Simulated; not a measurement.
**CsCl-type PaIn**

Method: PBEsol, scalar-relativistic; collinear spin; PAW, 420 eV, 8×8×8 k-mesh, Gaussian smearing of 0.05 eV; PAW files: the program's generated set soft_2.

```cif
data_structure
_symmetry_space_group_name_H-M 'Pm-3m'
_symmetry_Int_Tables_number 221
_cell_length_a 3.6884
_cell_length_b 3.6884
_cell_length_c 3.6884
_cell_angle_alpha 90.000
_cell_angle_beta 90.000
_cell_angle_gamma 90.000
_cell_volume 50.18
loop_
_atom_site_label
_atom_site_type_symbol
_atom_site_symmetry_multiplicity
_atom_site_Wyckoff_symbol
_atom_site_fract_x
_atom_site_fract_y
_atom_site_fract_z
_atom_site_occupancy
Pa1 Pa 1 a 0.00000 0.00000 0.00000 1
In1 In 1 b 0.50000 0.50000 0.50000 1
```

The start was a prototype's sites filled with these elements, not a measured cell.

Magnetic state: ferromagnetic, site spin moments Pa 0.17 μB.

The cell above was scaled in volume, its shape and atoms being fixed by the lattice's symmetry. Energies are counted from the cell above.

Cell and atoms are those of this level's equilibrium.

```csv
V (Å³/atom),ΔE (meV/atom),P (GPa),largest moment (μB)
24.08,11.6,4.1,0.00
24.59,?,?,?
25.09,0.0,0.0,0.17
25.59,2.6,-1.7,0.28
26.09,10.4,-3.2,0.36
```

**Question.** Fill in the withheld row.

**Answer.** ΔE (meV/atom): 2.5, P (GPa): 1.9, largest moment (μB): 0.00.

**Question.** What do the points give for the equilibrium volume, the bulk modulus and its pressure derivative (third-order Birch–Murnaghan)?

**Answer.** V0 = 25.07 Å³/atom, B0 = 89 GPa, B0′ isn't fixed: the energies give 5.6, and a fit of the pressures differs by over 0.35.

The magnetic state changes along the curve.

B0·V0 = 88.7 GPa × 25.07 Å³ = 13.88 eV/atom sets the scale: near the minimum ΔE ≈ ½ B0 V0 x², with x = V/V0 − 1, and a pressure of 0.9 GPa squeezes the volume by about 1 %. At the ends of the curve: x = −3.9 % predicts 10.8 meV/atom and the run gives 11.6; x = +4.1 % predicts 11.5 meV/atom and the run gives 10.4. The lopsidedness is anharmonic: atoms resist being pushed together more than being pulled apart.

The moments change along the equation of state, so B0 holds a magnetic softening and is less sure. For elements this heavy, spin–orbit coupling would shift levels and gaps; it isn't included here. The program flagged that the electronic state may be a saddle point and not a minimum. Site moments are of spin, integrated over atomic spheres. The run is a metal.

Run times: 5 of the runs behind this (PBEsol single point; inputs of 2 atoms) took 3.4 to 22 s of wall time each (median 3.8 s), on 4 threads (processor not recorded). The program was a development build.
